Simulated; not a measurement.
Values for one crystal, relaxed and computed with PBEsol (plane waves, PAW); other levels are named.

```yaml
volume_per_atom: 17.89 Å³
electronic_character: metallic (no gap)
Density of states at the Fermi level: 0.77 states/eV per atom (mean over ±0.08 eV)
debye_temperature_from_the_elastic_constants: 417 K
Poisson's ratio: 0.23
Bulk modulus (Birch–Murnaghan fit): 174 GPa
Elastic constants (relaxed ions, GPa): C11 = 341, C12 = 90.4, C44 = 106
```

Task: Which compound is it?
A. MoP2, Cmc2_1 (Mo on 4a, P on 4a, P on 4a)
B. SiRu, CsCl type
C. MoP, CsCl type
D. TeMo, CsCl type

Result: D, TeMo, CsCl type

Space group Pm-3m (CsCl type). The start of the workflow was typed in or built on a structure type; neither database checked (COD, Materials Project) lists it. Its standing as an ambient phase is unchecked. Symmetry was held in the PBEsol relaxation; of distortions, only those at the zone centre were tested. No spin polarisation was allowed. Its formation energy is positive at this level, so the cell may be metastable or incomplete. As this level gives no gap, shear constants depend on the k-mesh and smearing (Fermi–Dirac, 0.1 eV here). Spin–orbit coupling is left out wherever it is not named.

Potentials: the earlier of the program's two PAW sets. The files were generated under PBE; for other functionals the program regenerates the frozen cores, and for LDA and PBEsol the local potential too.
